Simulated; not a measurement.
Each is relaxed and computed with PBE (plane waves, PAW). Which is the only metal?
A) TlBr, CsCl type
B) GaN, P6_3mc (Ga on 2a, Ga on 2b, N on 2a, N on 2b)
C) GaAs, CsCl type
D) Te3As2, La2O3 or Ni2Al3 type

C, GaAs, CsCl type. GaAs: metal; GaN: gap 1.62 eV (direct); Te3As2: gap 0.31 eV (indirect); TlBr: gap 1.99 eV (direct). Constructed cells (a structure type filled with these elements, in neither database checked): GaAs, CsCl type; Te3As2, La2O3 or Ni2Al3 type. Not the usual ambient phase: GaAs, CsCl type; GaN, P6_3mc (Ga on 2a, Ga on 2b, N on 2a, N on 2b). All cells were relaxed under the symmetry of their starts (and spin orders); stability against distortions was not tested throughout. Spin–orbit coupling is left out wherever it is not named.

Potentials: the later of the program's two PAW sets.
